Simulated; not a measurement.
SiO$_{2}$ in space group P4_12_12 (No. 92; Si on 4a, O on 8b) under volume change, PBE (plane waves, PAW), shape and atoms relaxed at each volume.

| V (Å³/atom) | E − E(relaxed) (meV/atom) | P (GPa) | gap on the k-mesh (eV) |
|---|---|---|---|
| 13.899 | 7.0 | 1.73 | 5.66 |
| 14.357 | 3.0 | 1.08 | 5.61 |
| 14.816 | 0.7 | 0.52 | 5.56 |
| 15.274 | 0.0 | 0.01 | 5.52 |
| 15.732 | 0.6 | -0.45 | 5.47 |
| 16.190 | 2.5 | -0.80 | 5.43 |
| 16.648 | 5.4 | -1.19 | 5.39 |

Problem. What does a third-order Birch–Murnaghan fit give for V₀, B₀ and B′?

Solution. V₀ = 15.28 Å³/atom, B₀ = 15.7 GPa, B′ = 3.1.

Problem. How does the gap respond to pressure near equilibrium?

Solution. dE_g/d ln V ≈ -1.5 eV, so dE_g/dP = −(dE_g/d ln V)/B₀ ≈ 93 meV/GPa (for the gap sampled on this mesh).

Symmetry was held in the PBE relaxation.

Potentials: the earlier of the program's two PAW sets.
